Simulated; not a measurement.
With r²SCAN (plane waves, PAW), Ga2Pt in the fluorite or antifluorite type structure (Fm-3m) relaxes to a = 5.933 Å. Pt has 8 nearest neighbours from 2.57 Å (cubic). Its formation energy from the elements is -632 meV/atom, with no fitted shifts.

Electronic character: metallic (no gap).

The first step of the workflow began from a Materials Project structure, measured or hypothetical; the Crystallography Open Database files this formula in space group No. 225, but the cells were not matched. Whether it is the stable phase at ambient conditions was not checked. The r²SCAN relaxation kept the symmetry of its start; whether a distortion lowers the energy is not shown. The run is not spin-polarised. The references are the lowest solids computed at this level, not always the standard phases. Scalar-relativistic: spin–orbit coupling is off unless named, which matters more the heavier the elements.

Potentials: the later of the program's two PAW sets.
